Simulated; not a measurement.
**CsPbBr3 with Te replacing Br: gradients before and after relaxing the atoms**

Start: a supercell of CsPbBr3 (cubic perovskite type, Pm-3m) built from a structure deposited in the COD, with all atoms left at the host's positions.

Space group I4/mmm (No. 139); a = 11.7400, c = 11.7400 Å.

| site | Wyckoff | site symmetry | x | y | z |
| --- | --- | --- | --- | --- | --- |
| Cs | 8h | m.2m | 0.7500 | 0.2500 | 0.5000 |
| Pb5 | 4e | 4mm | 0.5000 | 0.5000 | 0.7500 |
| Pb6 | 4d | -4m2 | 0.0000 | 0.5000 | 0.7500 |
| Te | 2a | 4/mmm | 0.5000 | 0.5000 | 0.5000 |
| Br10 | 4c | mmm. | 0.5000 | 0.0000 | 0.0000 |
| Br12 | 2b | 4/mmm | 0.5000 | 0.5000 | 0.0000 |
| Br13 | 16n | .m. | 0.5000 | 0.2500 | 0.7500 |

One atom of each set is listed; the run and its k-mesh use a cell of 20 atoms with edges of 10.17, 10.17, 10.17 Å.

Method: Kohn–Sham DFT, PBE, plane waves and PAW, scalar-relativistic, collinear spin, 420 eV cutoff, Γ-centred 2×2×2 k-points, Fermi–Dirac smearing 0.01 eV. Start moments as typed (μB): 1 on each Te, none on the rest.

The largest force at the start is 0.11 eV/Å. Relaxing the ions at fixed cell moves them by 0.274 Å at most (atom 20, Br) and 0.174 Å rms.

| site | moved (Å) | first shell before | first shell after | V_zz before (10²¹ V/m²) | η before |
| --- | --- | --- | --- | --- | --- |
| Cs | 0.024 | 1 Te at 4.15 Å, 11 Br at 4.15 Å | 11 Br at 3.95–4.36 Å, 1 Te at 4.18 Å | -1.15 | 0.20 |
| Pb5 | 0.004 | 5 Br at 2.93–2.94 Å, 1 Te at 2.94 Å | 5 Br at 2.93–2.94 Å, 1 Te at 2.94 Å | -18.28 | 0.00 |
| Pb6 | 0.000 | 6 Br at 2.94 Å | 6 Br at 2.94–2.95 Å | -0.84 | 0.00 |
| Te | 0.000 | 2 Pb at 2.94 Å, angle 180° | 2 Pb at 2.94 Å, angle 180° | 84.7 | 0.00 |
| Br10 | 0.000 | 2 Pb at 2.93–2.94 Å, angle 180° | 2 Pb at 2.93–2.94 Å, angle 180° | 20.8 | 0.01 |
| Br12 | 0.000 | 2 Pb at 2.93–2.94 Å, angle 180° | 2 Pb at 2.93 Å, angle 180° | 39.8 | 0.00 |
| Br13 | 0.274 | 2 Pb at 2.94 Å, angle 180° | 2 Pb at 2.94–2.95 Å, angle 169° | 22.1 | 0.04 |

Question: What are V_zz and η after the relaxation?

Answer: 

```json
{"site": "Cs", "V_zz after": "-1.30", "η after": "0.34", "change of V_zz": "-0.15"}
{"site": "Pb5", "V_zz after": "-19.48", "η after": "0.00", "change of V_zz": "-1.20"}
{"site": "Pb6", "V_zz after": "-2.88", "η after": "0.00", "change of V_zz": "-2.04"}
{"site": "Te", "V_zz after": "82.7", "η after": "0.00", "change of V_zz": "-2.02"}
{"site": "Br10", "V_zz after": "20.9", "η after": "0.21", "change of V_zz": "+0.08"}
{"site": "Br12", "V_zz after": "42.1", "η after": "0.00", "change of V_zz": "+2.30"}
{"site": "Br13", "V_zz after": "22.3", "η after": "0.06", "change of V_zz": "+0.13"}
```

The largest change of V_zz is on Br12, from 39.8 to 42.1. In per cent, |V_zz| changes by +7 on Pb, -2 on Te, 0 to +6 on Br (all sites that start above 2). Where |V_zz| stays above 0.1, η moves most on Br10, from 0.01 to 0.21.

The defect repeats with the cell of 20 atoms, so it feels its images: sites between two images don't show the values beside a lone defect, and zeros or small values of η there can come from the images' arrangement. Br carries a gradient in the pure host already, so the values there aren't the defect's effect alone. This high-symmetry form of CsPbBr3 is unstable when cold, to tilts of the octahedra. The symmetry of the cell holds that distortion back, wholly or in part, and it would change the field gradients, the more the larger the distortion. The defect cell has no gap above 0.1 eV on its mesh, so the values can hang on the smearing and the k-mesh. Spin–orbit coupling is left out, which by the program's warning shifts gradients at and beside heavy atoms such as Pb by some per cent, and by up to a factor of two. The start moments die out, and the run ends without spin.
Before: The neighbours have not yet relaxed around the defect (largest force 0.11 eV/Å), so a real crystal will differ.
After: The relaxation keeps the site symmetry 4/mmm of the start, so the impurity can't leave its site, and an angle of 180° at it is imposed, not found; a distortion that would localise the partly filled state isn't explored.

Cost: of two timed runs behind this (inputs of 20 atoms), the shorter took 1.9 min of wall time and the longer 4.5 min, on one thread of Arm Neoverse V2. Launch command: `dft run input.yaml --threads 1 --pin off --max-ram 3072MiB --backend cpu --events-out ev --progress --plain --runs-dir out`. The machines were shared, and the program was a development build.
